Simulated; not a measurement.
Values for one crystal, relaxed and computed with DFT-r²SCAN with PAW potentials; other levels are named.

- Volume per atom: 9.72 Å³
- Band gap: 1.56 eV (indirect)
- Debye temperature from the elastic constants: 514 K
- Mechanical stability: stable (all eigenvalues of C positive)
- HSE06 gap on the r²SCAN cell: 2.74 eV
- Hill bulk and shear moduli: 194 and 75.0 GPa
- Pressure derivative B′: 4.4

**Question.** Which compound is it?
A. SnS2, CdI2 type
B. ZnO, rock salt
C. GeO2, rutile
D. Sb2Te3, R-3m (Sb on 6c, Te on 6c, Te on 3a)

**Answer.** B, ZnO, rock salt

Space group Fm-3m (rock salt). This is a known high-pressure phase of the composition, computed here at zero pressure and temperature. The cell was relaxed with r²SCAN under the symmetry of its start; its stability against distortions is not shown here.

Potentials: the earlier of the program's two PAW sets.
